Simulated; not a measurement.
**PaAgSi in the BaPtSb-type structure**

Computed with an electronic-structure code (plane waves, PAW, 420 eV cutoff): PBEsol, scalar-relativistic, collinear spin, 8×8×8 k-mesh, Gaussian smearing of 0.05 eV; PAW files: the program's generated set soft_2.

```
Pa Ag Si
1.0
     4.24102    0.00000    0.00000
    -2.12051    3.67283    0.00000
     0.00000    0.00000    3.83603
Pa Ag Si
1 1 1
Direct
  0.00000 0.00000 0.00000
  0.66667 0.33333 0.50000
  0.33333 0.66667 0.50000
```

The structure was built from a prototype; whether the compound forms in it isn't claimed.

Magnetic state: non-magnetic, site spin moments none.

The cell has space group P-6m2 (read at 0.01 Å). In it the stress is 0.02, 0.02, -0.04, 0.00, 0.00, 0.00 GPa and the largest force component 0.000 eV/Å. Each change below starts from this cell, without further relaxation. Stress is in GPa, positive in compression, in the order xx, yy, zz, yz, xz, xy; energies are counted from the cell above and are free energies with the smearing's entropy, which match forces and stress in a metal.

**Question.** One atom was moved along a Cartesian axis, and these forces appeared. Which atom, and about how far?
```tsv
atom	Fx (eV/Å)	Fy	Fz
Pa1	0.000	0.118	0.000
Ag2	0.000	0.417	0.000
Si3	0.000	-0.535	0.000
```

**Answer.** Atom 3 (Si) is moved by 0.05 Å along y; the energy changes by 13.2 meV per cell.

**Question.** A single strain component, atoms carried along, gave the stress 0.07, 0.10, 0.00, 1.57, 0.00, 0.00. Which component, and about how large?

**Answer.** An engineering strain of -2 % in yz; the energy changes by 5.8 meV per cell.

Scalar-relativistic only: spin–orbit splittings of the heavy atoms' levels are missing. The run wasn't fully tested for a lower electronic state. The starting moments died out; a magnetic state reached from other starts isn't excluded.

Timing: 3 timed runs behind this (inputs of 3 atoms) needed 12 to 30 s of wall time each, on 4 threads of Arm Neoverse V1. Launch command: `dft run input.yaml --threads 4 --pin off --max-ram 4096MiB --backend cpu --events-out ev --progress --plain --runs-dir out`. The hosts were shared, and the program was a development build.
